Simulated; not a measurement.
Si2W (MoSi2 type, I4/mmm) at seven volumes, DFT-PBEsol with PAW potentials, shape and atoms relaxed at each. One row is withheld.

| V (Å³/atom) | P (GPa) |
|---|---|
| 12.161 | 26.81 |
| 12.562 | 16.41 |
| 12.963 | 7.55 |
| 13.364 | 0.00 |
| 13.765 | -6.43 |
| 14.166 | ? |
| 14.567 | -16.51 |

Fit the shown pressures and predict the withheld one.

Third-order Birch–Murnaghan: P = (3/2)B₀(x^(7/2) − x^(5/2))[1 + (3/4)(B′ − 4)(x − 1)] with x = (V₀/V)^(2/3). Least squares on the six rows gives V₀ = 13.364 Å³/atom, B₀ = 231.3 GPa, B′ = 4.36. At V = 14.166, x = 0.9619 and P = -11.87 GPa. The run itself gave -11.89 GPa.

The cell was relaxed with PBEsol under the symmetry of its start. The run is not spin-polarised. Scalar-relativistic: spin–orbit coupling is off unless named, which matters more the heavier the elements.

Potentials: the earlier of the program's two PAW sets. The files were generated under PBE; for other functionals the program regenerates the frozen cores, and for LDA and PBEsol the local potential too.
